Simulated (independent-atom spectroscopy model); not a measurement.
## X-ray reflectivity of Ru / Be / Al₂O₃

Calculated: specular X-ray reflectivity by Parratt recursion with Névot-Croce roughness and Henke factors; no beam divergence or background; θ is the grazing angle of incidence, not 2θ. Photon energy 10000 eV; layers from the top.

| layer | density (g/cm³) | thickness (nm) | roughness of its top (nm) |
| --- | --- | --- | --- |
| Ru | 10.55 | 27.7 | 0.63 |
| Be | 1.63 | 16.1 | 0.77 |
| Al₂O₃ | 3.95 | substrate | 0.36 |

(θ (°), log₁₀ R): (0.070, -0.01), (0.090, -0.01), (0.110, -0.02), (0.130, -0.02), (0.150, -0.02), (0.170, -0.03), (0.190, -0.03), (0.210, -0.03), (0.230, -0.04), (0.250, -0.05), (0.270, -0.05), (0.290, -0.07), (0.310, -0.08), (0.330, -0.12), (0.350, -0.21), (0.370, -0.73), (0.390, -0.66), (0.410, -0.83), (0.430, -1.57), (0.450, -1.38), (0.470, -1.21), (0.490, -1.30), (0.510, -1.77), (0.530, -2.55), (0.550, -1.65), (0.570, -1.49), (0.590, -1.79), (0.610, -2.73), (0.630, -2.51), (0.650, -2.13), (0.670, -2.12), (0.690, -2.19), (0.710, -2.41), (0.730, -3.15), (0.750, -3.03), (0.770, -2.37), (0.790, -2.28), (0.810, -2.59), (0.830, -3.50), (0.850, -3.35), (0.870, -2.97), (0.890, -2.96), (0.910, -2.94), (0.930, -2.95), (0.950, -3.30), (0.970, -4.71), (0.990, -3.38), (1.010, -3.00), (1.030, -3.07), (1.050, -3.56), (1.070, -4.26), (1.090, -3.84), (1.110, -3.80), (1.130, -3.81), (1.150, -3.58), (1.170, -3.54), (1.190, -3.94), (1.210, -5.96), (1.230, -3.99), (1.250, -3.68)

The reflectivity stays below one half from 0.37° on. Away from its ends the grid shows 9 minima deeper than 0.02 in log₁₀ R, and log₁₀ R is -3.7 at 1.25°.
